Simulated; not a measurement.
Lu₂CdS₄ (spinel, Fd-3m) at seven volumes, r²SCAN in a plane-wave PAW code, atoms relaxed at each in a fixed cubic cell. One row is withheld.

```
V (Å³/atom)  P (GPa)
-----------  -------
21.981          8.26
22.706             ?
23.431          2.33
24.155          0.00
24.880         -1.99
25.604         -3.69
26.329         -5.12
```

### Question
Fit the shown pressures and predict the withheld one.

### Answer
Third-order Birch–Murnaghan: P = (3/2)B₀(x^(7/2) − x^(5/2))[1 + (3/4)(B′ − 4)(x − 1)] with x = (V₀/V)^(2/3). Least squares on the six rows gives V₀ = 24.155 Å³/atom, B₀ = 71.54 GPa, B′ = 4.29. At V = 22.706, x = 1.0421 and P = 5.05 GPa. The run itself gave 5.06 GPa.

The workflow started from an entry of the Crystallography Open Database (COD). Whether it is the stable phase at ambient conditions was not checked. The r²SCAN relaxation kept the symmetry of its start; its stability against distortions is not shown here. Scalar-relativistic: spin–orbit coupling is off unless named, which matters more the heavier the elements.

Potentials: the later of the program's two PAW sets.
